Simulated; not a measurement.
CdO:
```
CELL_PARAMETERS angstrom
      0.00000     2.35402     2.35402
      2.35402     0.00000     2.35402
      2.35402     2.35402     0.00000
ATOMIC_POSITIONS crystal
  Cd 0.00000 0.00000 0.00000
  O  0.50000 0.50000 0.50000
```

Relaxed with r²SCAN.

Q: Give the Bader charges and basin volumes of the independent atoms, DFT-r²SCAN with PAW potentials.

A: 

```json
[
 {"atom": "Cd1", "Bader charge (e)": "+1.25", "Bader volume (Å³)": "13.9"},
 {"atom": "O2", "Bader charge (e)": "-1.25", "Bader volume (Å³)": "12.2"}
]
```

Space group Fm-3m (rock salt). Symmetry was held in the r²SCAN relaxation.

Potentials: the earlier of the program's two PAW sets.
